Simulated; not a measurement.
Ba (fcc, Cu type)

```xyz
1
Lattice="0.0000 3.0777 3.0777 3.0777 0.0000 3.0777 3.0777 3.0777 0.0000" Properties=species:S:1:pos:R:3 pbc="T T T"
Ba     0.0000     0.0000     0.0000
```

E(V) scan at fixed shape, V₀ the volume above. Symmetry pins the atoms to their sites.

Level of theory: PBEsol (plane waves to 420 eV, PAW, scalar-relativistic). k mesh 13×13×13 (Γ-centred), Fermi-Dirac smearing 0.05 eV. The energy includes the smearing's −TS. Stress and pressure are positive under compression. Ba was relaxed with its symmetry unable to fall. This structure of Ba comes from the Materials Project and wasn't matched to a measured cell, so whether it has been observed is unchecked; the measured ambient cells at hand have space group No. 229. ΔE is measured from the relaxed starting cell. The last digit holds for this mesh only.

| V (Å³/atom) | ΔE (meV/atom) |
|---|---|
| 54.806 | 5.8 |
| 55.681 | withheld |
| 56.556 | 1.4 |
| 57.430 | 0.3 |
| 58.305 | 0.0 |
| 59.179 | 0.3 |
| 60.054 | 1.3 |
| 60.928 | 2.8 |
| 61.803 | 4.9 |

**Question.** Fit a third-order Birch-Murnaghan form (E₀, V₀, B₀, B₀′ free) to the given rows and predict ΔE at V = 55.681.

**Answer.** Least squares on the 8 given rows: ΔE = E₀ + (9V₀B₀/16)·y²·[2 + (B₀′ − 4)y], y = (V₀/V)^(2/3) − 1, with V₀ = 58.302 Å³/atom, B₀ = 8.139 GPa (160.2 GPa = 1 eV/Å³; the term in eV is multiplied by 1000), B₀′ = 3.30, E₀ = -0.01 meV/atom; root-mean-square residual 0.02 meV/atom. At 55.681 the fit gives 3.2 meV/atom; the calculation gives 3.2 meV/atom, the same to the digits shown. For the pressure the fit gives 0.4 GPa against the computed 0.4 GPa.

(Under strain, the slope of the energy per volume gives the stress and its curvature an elastic modulus.)
